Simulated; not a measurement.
An input:

Input:
```yaml
crystal:
  lattice:
    - [4.2369112192, 0.0, 0.0]
    - [0.0, 4.2369112192, 0.0]
    - [0.0, 0.0, 4.2369112192]
  atoms:
    - { symbol: Rb, position: [0.0, 0.0, 0.0] }
    - { symbol: Bi, position: [0.5, 0.5, 0.5] }
    - { symbol: O, position: [0.5, 0.5, 0.0] }
    - { symbol: O, position: [0.0, 0.5, 0.5] }
    - { symbol: O, position: [0.5, 0.0, 0.5] }
kpoints:
  mp_grid: { grid: [10, 10, 10] }
hamiltonian:
  xc: r2scan
  pseudopotentials: { kind: paw }
scf:
  occupations: { method: gaussian, width: 0.05 }
relax:
  f_tol: 0.01
  max_steps: 60
  cell: { stress_tol: 0.015 }
output: { eigenvalues: true }
```

Problem. How many symmetry operations and irreducible k-points will the run report?

Solution. 48 operations, 56 of 1000 k-points.

Problem. With a cutoff of 500 eV, how many plane waves at Γ?

Solution. 1935.

It took about 60 core-seconds (a rough figure) on shared server cores.

Space group Pm-3m (cubic perovskite). The first step of the workflow began from a Materials Project structure, measured or hypothetical; the Crystallography Open Database copy checked does not list it. Whether it is the stable phase at ambient conditions was not checked. Symmetry was held in the r²SCAN relaxation; its stability against distortions is not shown here. Spin–orbit coupling is left out wherever it is not named.

Potentials: the later of the program's two PAW sets.

The program is a plane-wave DFT code.
